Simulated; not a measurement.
### Question
Monolayer Si (P2/m in the vacuum cell, 6 atoms; a buckled biphenylene-type net of four-, six- and eight-membered rings, each Si with 3 neighbours) is relaxed with r²SCAN+D4 (plane waves, PAW). What in-plane lattice and thickness result?

### Answer
a = 5.719 Å, b = 7.089 Å; 0.89 Å between the outermost nuclei.

Electronic character: metallic. Work function: 4.49 eV.

The layer was typed in or built on a layer type; whether it exists free-standing was not checked. Symmetry was held in the r²SCAN+D4 relaxation; its stability against distortions is not shown here.

Potentials: the later of the program's two PAW sets.
